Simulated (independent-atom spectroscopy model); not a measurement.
**X-ray reflectivity of Sc / Al₂O₃**

Calculated: specular X-ray reflectivity by Parratt recursion with Névot-Croce roughness and Henke factors; no beam divergence or background; θ is the grazing angle of incidence, not 2θ. Photon energy 17479.3 eV; layers from the top.

| layer | density (g/cm³) | thickness (nm) | roughness of its top (nm) |
| --- | --- | --- | --- |
| Sc | 2.58 | 3.25 | 0.37 |
| Al₂O₃ | 3.95 | substrate | 0.63 |

| θ (°) | log₁₀ R |
| --- | --- |
| 0.1 | -0.01 |
| 0.15 | -1.05 |
| 0.2 | -2.10 |
| 0.25 | -2.95 |
| 0.3 | -3.72 |
| 0.35 | -3.97 |
| 0.4 | -3.87 |
| 0.45 | -3.84 |
| 0.5 | -3.89 |
| 0.55 | -4.00 |
| 0.6 | -4.15 |
| 0.65 | -4.34 |
| 0.7 | -4.57 |
| 0.75 | -4.82 |
| 0.8 | -5.10 |
| 0.85 | -5.37 |
| 0.9 | -5.59 |
| 0.95 | -5.74 |
| 1 | -5.82 |
| 1.05 | -5.89 |
| 1.1 | -5.96 |
| 1.15 | -6.06 |
| 1.2 | -6.18 |
| 1.25 | -6.33 |
| 1.3 | -6.48 |
| 1.35 | -6.65 |
| 1.4 | -6.82 |
| 1.45 | -6.98 |
| 1.5 | -7.13 |
| 1.55 | -7.28 |
| 1.6 | -7.42 |
| 1.65 | -7.55 |
| 1.7 | -7.69 |
| 1.75 | -7.83 |
| 1.8 | -7.98 |
| 1.85 | -8.13 |
| 1.9 | -8.29 |
| 1.95 | -8.44 |
| 2 | -8.60 |
| 2.05 | -8.76 |
| 2.1 | -8.92 |

The reflectivity stays below one half from 0.15° on. Away from its ends the grid shows 1 minimum deeper than 0.02 in log₁₀ R, and log₁₀ R is -8.9 at 2.1°.
